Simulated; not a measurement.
Al₂O₃ (space group R-3)

```xyz
10
Lattice="2.3856 1.3773 4.4308 -2.3856 1.3773 4.4308 0.0000 -2.7547 4.4308" Properties=species:S:1:pos:R:3 pbc="T T T"
Al     0.0000     0.0000     0.0000
Al     0.0000     0.0000     6.6462
Al     0.0000     0.0000     4.0718
Al     0.0000     0.0000     9.2206
O     -1.4604    -0.0531     7.8644
O      1.4604     0.0531     5.4280
O      0.6843     1.2913     7.8644
O     -0.6843    -1.2913     5.4280
O      0.7762    -1.2382     7.8644
O     -0.7762     1.2382     5.4280
```

All values below come from LDA (plane waves to 420 eV, PAW, scalar-relativistic). Harmonic phonons by density-functional perturbation theory on a 8×8×8 k mesh, in cm⁻¹; i marks imaginary ones, q is in fractions of the reciprocal vectors of the cell shown, and the three acoustic modes at Γ are left out. The non-analytic (LO-TO) term is not included, so polar modes at Γ have their transverse values. Al2O3 was relaxed with its symmetry unable to fall. This structure of Al2O3 comes from the Materials Project and wasn't matched to a measured cell, so whether it has been observed is unchecked; the measured ambient cells at hand have space group No. 167.

### Question
Is the structure dynamically stable at Γ?

### Answer
No imaginary mode at these points (lowest 284 cm⁻¹ at Γ); other wave vectors were not tested.

### Question
List the wavenumbers at Γ, with degeneracies.

### Answer
```tsv
q	wavenumbers (cm⁻¹)
Γ	284, 329, 332 (×2), 381 (×2), 384 (×2), 450, 471 (×2), 524 (×2), 526 (×2), 533, 541, 579 (×2), 600, 638, 696 (×2), 709 (×2), 722, 744
```
